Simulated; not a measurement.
Starting cell, hypothetical YbSi2 (fluorite):

```xyz
3
Lattice="0.0000 3.2287 3.2287 3.2287 0.0000 3.2287 3.2287 3.2287 0.0000" Properties=species:S:1:pos:R:3 pbc="T T T"
Yb     0.0000     0.0000     0.0000
Si     1.6143     1.6143     1.6143
Si     4.8430     4.8430     4.8430
```

In this cell atom 1 (Yb, nearest neighbour Si at 2.796 Å; its periodic images, 4.6 Å or more away, move with it) is moved by s towards the nearest neighbour, unit vector (-0.577, -0.577, -0.577); all other atoms and the cell stay fixed.

All values below come from PBE (plane waves to 420 eV, PAW, scalar-relativistic). k mesh 10×10×10 (Γ-centred), Fermi-Dirac smearing 0.05 eV. The energy includes the smearing's −TS. With partly filled bands, energies and forces of such displacements shift with the k mesh and the smearing. The PAW data are the program's earlier set. YbSi2 is run without spin polarisation. YbSi2 was placed on the fluorite prototype; in this space group it isn't among the measured cells at hand, so it is a hypothetical phase, unless it forms under other conditions. YbSi2 was relaxed with its symmetry unable to fall. The filling of the f shell was not checked against other fillings, so treat energies with care. The zero of ΔE is the undisplaced structure. The last digit holds for this mesh only.

```json
[
 {"s (Å)": "-0.560", "ΔE (meV/cell)": "1676.3"},
 {"s (Å)": "-0.448", "ΔE (meV/cell)": "1003.2"},
 {"s (Å)": "-0.336", "ΔE (meV/cell)": "534.0"},
 {"s (Å)": "-0.224", "ΔE (meV/cell)": "withheld"},
 {"s (Å)": "-0.112", "ΔE (meV/cell)": "55.5"},
 {"s (Å)": "0.000", "ΔE (meV/cell)": "0.0"},
 {"s (Å)": "0.112", "ΔE (meV/cell)": "55.5"},
 {"s (Å)": "0.224", "ΔE (meV/cell)": "withheld"},
 {"s (Å)": "0.336", "ΔE (meV/cell)": "534.0"},
 {"s (Å)": "0.448", "ΔE (meV/cell)": "1003.2"},
 {"s (Å)": "0.560", "ΔE (meV/cell)": "1676.3"}
]
```

**Question.** Fit an even polynomial form (powers 2, 4) to the given rows and predict ΔE at s = 0.224.

**Answer.** Least squares on the 9 given rows: ΔE = (4383)·s² + (3069)·s⁴, in meV/cell with s in Å; root-mean-square residual 0.06 meV/cell. At 0.224 the fit gives 227.6 meV/cell; the calculation gives 227.8 meV/cell, so the interpolation is off by -0.2 (-0.1 %). The quadratic term alone would give 219.9 meV/cell.

(A displaced cell: forces are minus the slopes of the energy, force constants its curvatures, and phonons follow from these.)
